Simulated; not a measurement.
SnO2 (rutile, space group No. 136) at seven volumes, DFT-r²SCAN with PAW potentials, shape and atoms relaxed at each. One row is withheld.

```csv
V (Å³/atom),P (GPa),gap on the k-mesh (eV)
10.999,24.25,2.89
11.361,?,?
11.724,6.69,2.11
12.087,0.00,1.77
12.449,-5.55,1.46
12.812,-10.09,1.19
13.174,-13.73,0.96
```

Question: Fit the shown pressures and predict the withheld one.

Answer: P = (3/2)B₀(x^(7/2) − x^(5/2))[1 + (3/4)(B′ − 4)(x − 1)] with x = (V₀/V)^(2/3). Least squares on the six rows gives V₀ = 12.087 Å³/atom, B₀ = 201 GPa, B′ = 5.27. At V = 11.361, x = 1.0422 and P = 14.66 GPa. The run itself gave 14.71 GPa.

Question: Do the same for the gap.

Answer: A parabola in y = ln(V/V₀) gives E_g = 1.77 + (-10.6)y + (14)y² eV; at y = -0.0619 that is 2.48 eV. The run gave 2.48 eV.

Space group P4_2/mnm (rutile). The r²SCAN relaxations kept this symmetry at every volume; distortions were tested only at the zero-pressure volume, and there only at the zone centre. Under pressure real SnO2 distorts to the orthorhombic CaCl2 type, so the compressed rows describe rutile held in its symmetry, not necessarily the stable phase. Spin–orbit coupling is left out wherever it is not named.

Potentials: the later of the program's two PAW sets.
